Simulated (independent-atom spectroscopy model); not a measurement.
Peak areas are calculated for a homogeneous solid (computed cross sections, dipole angular factors, TPP-2M paths, tabulated binding energies of the elements, no chemical shifts). The TPP-2M gap parameter is set to 0, which shortens the paths if the solid is an insulator. At this photon energy non-dipole terms are ignored and TPP-2M is extrapolated. Listed are full shells bound by more than 14 eV, with kinetic energy above 150 eV and area above 1 % of the strongest (a doublet is listed only if both partners pass the cuts on binding and kinetic energy, and then whole if its stronger partner passes 1 %); Auger lines and the 2s levels of N, O and F are left out, and shallow levels are bands in real solids. Conditions: photon energy 5414.7 eV, 60° between source and analyser; density 9.008 g/cm³.

Q: Every element of the compound shows at least one peak. Which elements are present, and in what ratio?

```tsv
binding energy (eV)	relative intensity
30.8	3.0
32.6	1.6
56.4	2.9
58.9	5.4
59.9	2.9
101.0	9.5
202.3	4.5
205.0	3.2
360.6	20.8
376.1	11.4
466.6	16.5
778.1	38.7
793.2	20.7
925.1	56.8
2371.0	100.0
2465.0	53.8
2698.0	54.8
```

In this model the signal per atom, relative to the largest, is 1.00 for the peak at 2371.0, 0.284 for the peak at 925.1.

A: NbCo₂. Assignments: 30.8 Nb 4p3/2, 32.6 Nb 4p1/2, 56.4 Nb 4s, 58.9 Co 3p3/2, 59.9 Co 3p1/2, 101.0 Co 3s, 202.3 Nb 3d5/2, 205.0 Nb 3d3/2, 360.6 Nb 3p3/2, 376.1 Nb 3p1/2, 466.6 Nb 3s, 778.1 Co 2p3/2, 793.2 Co 2p1/2, 925.1 Co 2s, 2371.0 Nb 2p3/2, 2465.0 Nb 2p1/2, 2698.0 Nb 2s. Intensity over signal per atom gives Nb 100.0/1.00 ≈ 100, Co 56.8/0.284 ≈ 200, in the ratio 1 : 2.
